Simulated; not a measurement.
LuF4 and its competing phases

Method: DFT PBE, scalar-relativistic, plane waves, PAW. Settings: cutoff 420 eV, Γ-centred meshes spaced at most about 0.3 Å⁻¹, and about 0.25 Å⁻¹ or finer for metals (2π included), Gaussian smearing. No spin polarisation.

The zero of energy is the elements' standard structures at the same level (F₂ as a molecule); no fitted shifts are applied.

All energies are static (0 K, no zero-point motion). In LuF4 Im-3m an odd number of electrons in the primitive cell allows no gap without spin; a larger cell or a magnetic state could open one. A magnetic state wasn't ruled out in cells without spin, among them LuF4 Im-3m.

The competitors are the elements and 1 reference phase of this chemical system (from databases or known types: LuF3), relaxed at the same level; other known phases may be missing.

The candidate was reached from: MnGa4 type (Im-3m).

```
CELL_PARAMETERS angstrom
-2.58449 2.58449 2.58449
2.58449 -2.58449 2.58449
2.58449 2.58449 -2.58449
ATOMIC_POSITIONS crystal
Lu 0.00000 0.00000 0.00000
F 0.00000 0.00000 0.50000
F 0.00000 0.50000 0.00000
F 0.50000 0.00000 0.00000
F 0.50000 0.50000 0.50000
```

The lowest competing mixture at this composition:

```
 phase      space group             source  share of atoms  ΔE_f (eV/atom)
F₂ gas                -            element          0.2000           0.000
  LuF3  P-3m1 (No. 164)  Materials Project          0.8000          -3.975
```

Problem. What are the hull's energy here, the candidate's formation energy and its margin?

Solution. The hull lies at -3.180 eV/atom, the weighted sum of the last column. The candidate has -3.041 eV/atom, which is 139 meV/atom above it. The candidate matches no cell in the subsets of the Crystallography Open Database and the Materials Project at hand. At finite temperature the entropy of the gas favours decomposition further.
